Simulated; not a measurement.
Crystals of one structure type (NiAs type), relaxed and computed with an electronic-structure code at the PBE level (PAW).

```tsv
crystal	a (Å)	V (Å³/atom)	ΔH_f (eV/atom)
GeS	3.777	20.70	-0.13
YGe	3.903	25.95	-0.57
ZrGe	3.817	21.56	-0.58
GeMo	3.199	16.06	-0.05
GePd	3.710	17.31	-0.36
SnGe	3.973	24.72	0.20
TaGe	3.679	18.64	-0.01
GeW	3.192	16.09	0.24
```

Constructed cells (a structure type filled with these elements, in neither database checked): GeS, NiAs type; YGe, NiAs type; ZrGe, NiAs type; GeMo, NiAs type; GePd, NiAs type; SnGe, NiAs type; TaGe, NiAs type; GeW, NiAs type. All cells were relaxed under the symmetry of their starts (and spin orders); stability against distortions was not tested throughout. Rows with no word on spin ran without spin polarisation. Spin–orbit coupling is left out wherever it is not named.

Potentials: the later of the program's two PAW sets.

Formation energies count from the lowest solids of the elements computed at the same level, not from gases.
